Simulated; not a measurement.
Ta2O5, relaxation

The input file (plane waves):

```yaml
crystal:
  lattice:
    - [6.39265, 2.42685, 0.0]
    - [6.39265, -2.42685, 0.0]
    - [1.36195, 0.0, -5.35719]
  atoms:
    - { symbol: Ta, position: [0.3865, 0.8925, 0.7377] }
    - { symbol: Ta, position: [0.1075, 0.6135, 0.7623] }
    - { symbol: Ta, position: [0.6135, 0.1075, 0.2623] }
    - { symbol: Ta, position: [0.8925, 0.3865, 0.2377] }
    - { symbol: O, position: [0.102, 0.898, 0.75] }
    - { symbol: O, position: [0.898, 0.102, 0.25] }
    - { symbol: O, position: [0.44, 0.338, 0.01] }
    - { symbol: O, position: [0.662, 0.56, 0.49] }
    - { symbol: O, position: [0.56, 0.662, 0.99] }
    - { symbol: O, position: [0.338, 0.44, 0.51] }
    - { symbol: O, position: [0.73, 0.868, 0.645] }
    - { symbol: O, position: [0.132, 0.27, 0.855] }
    - { symbol: O, position: [0.27, 0.132, 0.355] }
    - { symbol: O, position: [0.868, 0.73, 0.145] }
  symmetry: { tolerance: 0.0003 }
kpoints:
  mp_grid: { grid: [4, 4, 4], shift: [0, 0, 0] }
magnetization:
  spin_polarized: false
scf:
  occupations: { method: fermi_dirac }
  lower_state_search: "off"
hamiltonian:
  pseudopotentials: { kind: paw }
  xc: pbe
basis:
  ecutwfc: 420
  fft_grid_basis: typed
relax:
  max_steps: 80
output:
  forces: true
  stress: true
  eigenvalues: true
  bader: true
  populations: true
  elf: true
  write_potential: true
  volumetric_format: npy
  dos:
    e_range: [-12, 8]
    de: 0.05
    projected: { site_lists: { O: [O], Ta: [Ta] } }
  write_density: true
checkpoint:
  read: saved_state
```

Launch command:

```bash
dft run input.yaml --threads 2 --pin off --max-ram 2560MiB --backend cpu --events-out ev --progress --plain --runs-dir out
```


The smearing width isn't typed, so it takes its default of 0.1 eV.

The saved state is a converged single point of the same cell.

Steps:

```json
{"step": "1", "ΔF (meV/atom)": "0.0", "max force component (eV/Å)": "6.024", "SCF iterations": "6", "step was": "accepted"}
{"step": "2", "ΔF (meV/atom)": "-143.6", "max force component (eV/Å)": "1.992", "SCF iterations": "7", "step was": "accepted"}
{"step": "3", "ΔF (meV/atom)": "-163.2", "max force component (eV/Å)": "0.878", "SCF iterations": "6", "step was": "accepted"}
{"step": "4", "ΔF (meV/atom)": "-173.0", "max force component (eV/Å)": "0.193", "SCF iterations": "6", "step was": "accepted"}
{"step": "5", "ΔF (meV/atom)": "-173.6", "max force component (eV/Å)": "0.042", "SCF iterations": "5", "step was": "accepted"}
{"step": "6", "ΔF (meV/atom)": "-173.6", "max force component (eV/Å)": "0.049", "SCF iterations": "5", "step was": "accepted"}
{"step": "7", "ΔF (meV/atom)": "-173.7", "max force component (eV/Å)": "0.016", "SCF iterations": "6", "step was": "accepted"}
{"step": "8", "ΔF (meV/atom)": "-173.7", "max force component (eV/Å)": "0.001", "SCF iterations": "4", "step was": "accepted"}
```

Step 1, with forces in eV/Å:

```xyz
14
Lattice="6.393 2.427 0.000 6.393 -2.427 0.000 1.362 0.000 -5.357" Properties=species:S:1:pos:R:3:forces:R:3 pbc="T T T" step=1
Ta    9.181   -1.228   -3.952    0.347   -3.676    5.632
Ta    5.647   -1.228   -4.084   -0.347   -3.676   -5.632
Ta    4.966    1.228   -1.405   -0.347    3.676   -5.632
Ta    8.500    1.228   -1.273    0.347    3.676    5.632
O     7.414   -1.932   -4.018    0.000   -0.184    0.000
O     6.733    1.932   -1.339    0.000    0.184    0.000
O     4.987    0.248   -0.054    0.053   -4.093    6.024
O     8.479    0.248   -2.625   -0.053   -4.093   -6.024
O     9.160   -0.248   -5.304   -0.053    4.093   -6.024
O     5.668   -0.248   -2.732    0.053    4.093    6.024
O    11.094   -0.335   -3.455   -0.978   -0.675    0.614
O     3.734   -0.335   -4.580    0.978   -0.675   -0.614
O     3.053    0.335   -1.902    0.978    0.675   -0.614
O    10.413    0.335   -0.777   -0.978    0.675    0.614
```

Step 2, with forces in eV/Å:

```xyz
14
Lattice="6.393 2.427 0.000 6.393 -2.427 0.000 1.362 0.000 -5.357" Properties=species:S:1:pos:R:3:forces:R:3 pbc="T T T" step=2
Ta    9.198   -1.283   -4.063    0.073   -0.130    1.992
Ta    5.631   -1.283   -3.972   -0.073   -0.130   -1.992
Ta    4.950    1.283   -1.294   -0.073    0.130   -1.992
Ta    8.517    1.283   -1.385    0.073    0.130    1.992
O     7.414   -1.984   -4.018    0.000   -0.103    0.000
O     6.733    1.984   -1.339    0.000    0.103    0.000
O     4.983    0.245    0.141   -0.129   -0.873    1.474
O     8.483    0.245   -2.820    0.129   -0.873   -1.474
O     9.164   -0.245   -5.498    0.129    0.873   -1.474
O     5.664   -0.245   -2.537   -0.129    0.873    1.474
O    10.999   -0.366   -3.349   -0.135   -0.055    0.018
O     3.829   -0.366   -4.687    0.135   -0.055   -0.018
O     3.148    0.366   -2.009    0.135    0.055   -0.018
O    10.318    0.366   -0.670   -0.135    0.055    0.018
```

Step 3, with forces in eV/Å:

```xyz
14
Lattice="6.393 2.427 0.000 6.393 -2.427 0.000 1.362 0.000 -5.357" Properties=species:S:1:pos:R:3:forces:R:3 pbc="T T T" step=3
Ta    9.200   -1.269   -4.026   -0.340    0.344    0.878
Ta    5.628   -1.269   -4.010    0.340    0.344   -0.878
Ta    4.947    1.269   -1.332    0.340   -0.344   -0.878
Ta    8.519    1.269   -1.347   -0.340   -0.344    0.878
O     7.414   -1.979   -4.018    0.000    0.028    0.000
O     6.733    1.979   -1.339    0.000   -0.028    0.000
O     4.973    0.266    0.170   -0.106   -0.368    0.545
O     8.494    0.266   -2.848    0.106   -0.368   -0.545
O     9.175   -0.266   -5.527    0.106    0.368   -0.545
O     5.654   -0.266   -2.509   -0.106    0.368    0.545
O    10.997   -0.351   -3.364   -0.089   -0.262    0.141
O     3.831   -0.351   -4.672    0.089   -0.262   -0.141
O     3.150    0.351   -1.994    0.089    0.262   -0.141
O    10.316    0.351   -0.685   -0.089    0.262    0.141
```

Step 4, with forces in eV/Å:

```xyz
14
Lattice="6.393 2.427 0.000 6.393 -2.427 0.000 1.362 0.000 -5.357" Properties=species:S:1:pos:R:3:forces:R:3 pbc="T T T" step=4
Ta    9.176   -1.236   -3.939    0.193   -0.022    0.017
Ta    5.652   -1.236   -4.097   -0.193   -0.022   -0.017
Ta    4.971    1.236   -1.418   -0.193    0.022   -0.017
Ta    8.495    1.236   -1.260    0.193    0.022    0.017
O     7.414   -1.969   -4.018    0.000   -0.174    0.000
O     6.733    1.969   -1.339    0.000    0.174    0.000
O     4.978    0.258    0.144    0.028    0.048    0.059
O     8.488    0.258   -2.823   -0.028    0.048   -0.059
O     9.169   -0.258   -5.501   -0.028   -0.048   -0.059
O     5.659   -0.258   -2.535    0.028   -0.048    0.059
O    11.002   -0.341   -3.365    0.141    0.023    0.038
O     3.826   -0.341   -4.671   -0.141    0.023   -0.038
O     3.145    0.341   -1.992   -0.141   -0.023   -0.038
O    10.321    0.341   -0.686    0.141   -0.023    0.038
```

Step 5, with forces in eV/Å:

```xyz
14
Lattice="6.393 2.427 0.000 6.393 -2.427 0.000 1.362 0.000 -5.357" Properties=species:S:1:pos:R:3:forces:R:3 pbc="T T T" step=5
Ta    9.182   -1.236   -3.948    0.002    0.020   -0.001
Ta    5.646   -1.236   -4.087   -0.002    0.020    0.001
Ta    4.965    1.236   -1.409   -0.002   -0.020    0.001
Ta    8.501    1.236   -1.270    0.002   -0.020   -0.001
O     7.414   -1.967   -4.018    0.000   -0.042    0.000
O     6.733    1.967   -1.339    0.000    0.042    0.000
O     4.970    0.277    0.166   -0.021    0.003    0.007
O     8.496    0.277   -2.845    0.021    0.003   -0.007
O     9.177   -0.277   -5.524    0.021   -0.003   -0.007
O     5.651   -0.277   -2.512   -0.021   -0.003    0.007
O    11.016   -0.356   -3.370    0.018    0.019    0.028
O     3.812   -0.356   -4.666   -0.018    0.019   -0.028
O     3.131    0.356   -1.987   -0.018   -0.019   -0.028
O    10.335    0.356   -0.691    0.018   -0.019    0.028
```

Step 6, with forces in eV/Å:

```xyz
14
Lattice="6.393 2.427 0.000 6.393 -2.427 0.000 1.362 0.000 -5.357" Properties=species:S:1:pos:R:3:forces:R:3 pbc="T T T" step=6
Ta    9.181   -1.236   -3.952    0.049    0.002    0.023
Ta    5.647   -1.236   -4.084   -0.049    0.002   -0.023
Ta    4.966    1.236   -1.405   -0.049   -0.002   -0.023
Ta    8.500    1.236   -1.273    0.049   -0.002    0.023
O     7.414   -1.970   -4.018    0.000   -0.019    0.000
O     6.733    1.970   -1.339    0.000    0.019    0.000
O     4.968    0.278    0.171    0.002    0.000    0.000
O     8.499    0.278   -2.849   -0.002    0.000    0.000
O     9.180   -0.278   -5.528   -0.002    0.000    0.000
O     5.649   -0.278   -2.508    0.002    0.000    0.000
O    11.017   -0.354   -3.365    0.005    0.008   -0.002
O     3.812   -0.354   -4.671   -0.005    0.008    0.002
O     3.131    0.354   -1.992   -0.005   -0.008    0.002
O    10.336    0.354   -0.686    0.005   -0.008   -0.002
```

Step 7, with forces in eV/Å:

```xyz
14
Lattice="6.393 2.427 0.000 6.393 -2.427 0.000 1.362 0.000 -5.357" Properties=species:S:1:pos:R:3:forces:R:3 pbc="T T T" step=7
Ta    9.182   -1.235   -3.949   -0.016   -0.005    0.000
Ta    5.646   -1.235   -4.087    0.016   -0.005    0.000
Ta    4.965    1.235   -1.408    0.016    0.005    0.000
Ta    8.501    1.235   -1.270   -0.016    0.005    0.000
O     7.414   -1.970   -4.018    0.000    0.005    0.000
O     6.733    1.970   -1.339    0.000   -0.005    0.000
O     4.967    0.277    0.168    0.004    0.000    0.003
O     8.499    0.277   -2.847   -0.004    0.000   -0.003
O     9.180   -0.277   -5.525   -0.004    0.000   -0.003
O     5.648   -0.277   -2.510    0.004    0.000    0.003
O    11.016   -0.353   -3.365   -0.001   -0.003   -0.002
O     3.812   -0.353   -4.671    0.001   -0.003    0.002
O     3.131    0.353   -1.992    0.001    0.003    0.002
O    10.336    0.353   -0.686   -0.001    0.003   -0.002
```

Step 8, with forces in eV/Å:

```xyz
14
Lattice="6.393 2.427 0.000 6.393 -2.427 0.000 1.362 0.000 -5.357" Properties=species:S:1:pos:R:3:forces:R:3 pbc="T T T" step=8
Ta    9.181   -1.235   -3.949   -0.001   -0.001    0.000
Ta    5.647   -1.235   -4.087    0.001   -0.001    0.000
Ta    4.966    1.235   -1.408    0.001    0.001    0.000
Ta    8.500    1.235   -1.270   -0.001    0.001    0.000
O     7.414   -1.971   -4.018    0.000    0.001    0.000
O     6.733    1.971   -1.339    0.000   -0.001    0.000
O     4.968    0.277    0.168    0.000    0.000    0.000
O     8.498    0.277   -2.847    0.000    0.000    0.000
O     9.179   -0.277   -5.526    0.000    0.000    0.000
O     5.649   -0.277   -2.510    0.000    0.000    0.000
O    11.017   -0.354   -3.365    0.000    0.000    0.000
O     3.812   -0.354   -4.671    0.000    0.000    0.000
O     3.131    0.354   -1.992    0.000    0.000    0.000
O    10.336    0.354   -0.687    0.000    0.000    0.000
```

- Free energy lowered by: 173.7 meV/atom
- Final pressure: 5.40 GPa
- Relaxation steps listed: 8
- Gap on the mesh: 3.31 eV

Caveats: no spin-orbit coupling, though heavy elements are present; the SCF threshold is looser than advised for a stress; the database entry stands far from equilibrium and may be faulty; the relaxation held the start's symmetry, so the end may be a saddle point.

Time: 2.9 min on 2 threads of Arm Neoverse V1, with other jobs on the host, peak memory 0.6 GiB, from a saved density.
